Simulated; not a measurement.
Ta:
```
Ta
1.0
    0.00000     3.00048     3.00048
    3.00048     0.00000     3.00048
    3.00048     3.00048     0.00000
Ta
2
Direct
  0.00000   0.00000   0.00000
  0.25000   0.25000   0.25000
```

Relaxed with PBEsol. Special points in fractions of this cell's reciprocal vectors: Γ (0.000, 0.000, 0.000); X (0.500, 0.000, 0.500); U (0.625, 0.250, 0.625); K (0.375, 0.375, 0.750); L (0.500, 0.500, 0.500); W (0.500, 0.250, 0.750).

### Question
List the band energies nearest the Fermi level at these points for the unnamed program at the PBEsol with spin–orbit coupling level (PAW).

### Answer
In eV from the Fermi level; about four levels below and three above (degenerate sets whole), none deeper than 8.9 eV; points with the same levels are listed once.

```json
[
 {"k": "Γ", "below": "-0.24 -0.24 -0.24 -0.24", "above": "1.89 1.89 2.25 2.25 2.25 2.25"},
 {"k": "X", "below": "-0.26 -0.26 -0.26 -0.26", "above": "1.88 1.88 1.88 1.88"},
 {"k": "U", "below": "-0.74 -0.74 -0.67 -0.67", "above": "1.02 1.02 1.33 1.33"},
 {"k": "L", "below": "-0.33 -0.33 -0.05 -0.05", "above": "3.22 3.22 3.45 3.45"},
 {"k": "W", "below": "-1.21 -1.21 -1.08 -1.08", "above": "0.60 0.60 0.75 0.75"}
]
```

Space group Fd-3m (diamond). The start of the workflow was typed in or built on a structure type; neither database checked (COD, Materials Project) lists it. It is not the phase usual at ambient conditions (space group No. 229). The cell was relaxed with PBEsol under the symmetry of its start. At this level the phase is mechanically unstable. No spin polarisation was allowed.

Potentials: the earlier of the program's two PAW sets. The files were generated under PBE; for other functionals the program regenerates the frozen cores, and for LDA and PBEsol the local potential too.
